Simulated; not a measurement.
# MgNb4VO12: field gradients at two levels of theory

Cell: a Materials Project structure (computed, not necessarily an observed phase).

```xyz
18
Lattice="5.3156 0.0000 0.0000 0.0183 5.6622 0.0000 0.0070 0.6631 7.7426" Properties=species:S:1:pos:R:3 pbc="T T T"
Mg    2.6724    5.3788    1.6375
Nb    5.3065    0.0320    0.0083
Nb    2.6645    3.2059    3.8990
Nb    0.0224    5.9735    3.8348
Nb    2.6455    2.8166    0.0123
V     5.3262    2.8131    5.4816
O     3.8088    1.7724    4.4023
O     4.5689    0.3607    2.0809
O     3.7355    5.3713    7.6294
O     4.3833    4.4553    4.5029
O     1.1875    4.3078    0.5338
O     3.1103    3.3116    2.0683
O     1.9613    3.5404    5.9646
O     4.3308    2.6263    7.3650
O     1.0509    2.2116    3.7183
O     1.7038    1.2906    0.6787
O     0.4738    0.7796    5.9135
O     1.7013    5.1435    3.4484
```

Atom numbers follow the list; atoms alike are taken as one site, whose name carries the number of the first.

First run. Level of theory: DFT, PBE, plane waves and PAW, scalar-relativistic, collinear spin, 420 eV cutoff, Γ-centred 5×4×3 k-points, Fermi–Dirac smearing 0.02 eV. Start moments as typed (μB): 3 on each V, none on the rest.

```json
{"site": "Mg", "atom": "1", "V_zz (10²¹ V/m²)": "0.56", "η": "0.23", "m (μB)": "0.00"}
{"site": "Nb2", "atom": "2", "V_zz (10²¹ V/m²)": "4.38", "η": "0.25", "m (μB)": "0.03"}
{"site": "Nb3", "atom": "3", "V_zz (10²¹ V/m²)": "3.51", "η": "0.45", "m (μB)": "0.06"}
{"site": "Nb4", "atom": "4", "V_zz (10²¹ V/m²)": "0.41", "η": "0.98", "m (μB)": "0.06"}
{"site": "Nb5", "atom": "5", "V_zz (10²¹ V/m²)": "1.06", "η": "0.96", "m (μB)": "0.07"}
{"site": "V", "atom": "6", "V_zz (10²¹ V/m²)": "0.79", "η": "0.42", "m (μB)": "1.92"}
{"site": "O7", "atom": "7", "V_zz (10²¹ V/m²)": "-3.03", "η": "0.14", "m (μB)": "0.00"}
{"site": "O8", "atom": "8", "V_zz (10²¹ V/m²)": "2.38", "η": "0.89", "m (μB)": "0.00"}
{"site": "O9", "atom": "9", "V_zz (10²¹ V/m²)": "2.52", "η": "0.50", "m (μB)": "0.00"}
{"site": "O10", "atom": "10", "V_zz (10²¹ V/m²)": "-2.95", "η": "0.16", "m (μB)": "0.00"}
{"site": "O13", "atom": "13", "V_zz (10²¹ V/m²)": "-3.00", "η": "0.19", "m (μB)": "0.00"}
{"site": "O14", "atom": "14", "V_zz (10²¹ V/m²)": "-3.03", "η": "0.26", "m (μB)": "-0.01"}
{"site": "O15", "atom": "15", "V_zz (10²¹ V/m²)": "-3.18", "η": "0.15", "m (μB)": "0.00"}
{"site": "O17", "atom": "17", "V_zz (10²¹ V/m²)": "-3.15", "η": "0.18", "m (μB)": "0.00"}
```

Second run. The same atoms and settings, except that a Hubbard term is added (U = 4.1 eV on V d).

Problem. Given the first result, estimate the second.

Solution. 

```
site  atom   V_zz     η  change of V_zz  m (μB)
  Mg     1   0.56  0.23            0.00    0.00
 Nb2     2   4.53  0.29           +0.15    0.01
 Nb3     3   3.81  0.45           +0.30    0.02
 Nb4     4  -0.71  0.39               –    0.02
 Nb5     5   1.19  0.84           +0.13    0.03
   V     6  -0.23  0.95               –    2.18
  O7     7  -2.48  0.67           +0.55    0.00
  O8     8   2.43  0.84           +0.05    0.00
  O9     9   2.58  0.48           +0.06    0.00
 O10    10  -2.58  0.57           +0.37   -0.01
 O13    13  -2.68  0.55           +0.32    0.00
 O14    14  -2.68  0.65           +0.35   -0.01
 O15    15  -2.62  0.65           +0.56    0.00
 O17    17  -2.60  0.60           +0.55    0.00
```

The largest change of V_zz along a kept axis is on O15, from -3.18 to -2.62. The whole tensor moves most on O7, by 1.26 along its most changed direction. In per cent, |V_zz| changes by +1 on Mg, +3 to +13 on Nb, -18 to +2 on O (all sites that start above 0.5, bar those whose gradient vanishes or changes sign or whose main axis turns by over 40°). Where |V_zz| stays above 0.1 and the axes keep their order, η moves most on O10, from 0.16 to 0.57. On O15, O17, O7 V_xx and V_yy change places (or their axes turn by over 50°), so the two values of η hide a larger change. On V, Nb4 the largest principal value lies along another axis in the second run, so the two V_zz can't be compared directly. The table leaves out 4 of the 18 sites, with |V_zz| up to 2.89; their tensors move by 0.11 at most along any direction. The statements above cover all sites.

The largest force is 0.6 eV/Å, so the atoms aren't at the calculated equilibrium and relaxing them would move these values. All moments are parallel here, as the start or the cell imposes; many such compounds order antiparallel, where fields and spin densities carried over to other atoms largely cancel. The magnetic order is the one that the run reached from its start moments, not necessarily the measured one.
For the first run: At this cell the PBE pressure is -5 GPa, so with PBE the cell would shrink if it were relaxed. The entry's cell may itself be off. Without spin–orbit coupling (the program notes it for Nb) the gradients can shift by some per cent, and by up to a factor of two, as the program warns. With a gap of 0.5 eV on this mesh, small gradients can still move by 0.1 × 10²¹ V/m² or more as the k-mesh gets denser.
For the second run: Without spin–orbit coupling (the program notes it for Nb) the gradients can shift by some per cent, and by up to a factor of two, as the program warns.

Run times: of two timed runs behind this (inputs of 18 atoms), the shorter took 3.2 min of wall time and the longer 3.4 min, on 2 threads of Arm Neoverse V2. Launch command: `dft run input.yaml --threads 2 --pin off --max-ram 5120MiB --backend cpu --events-out ev --progress --plain --runs-dir out`. The hosts were shared, so the times are rough. The program was a development build.
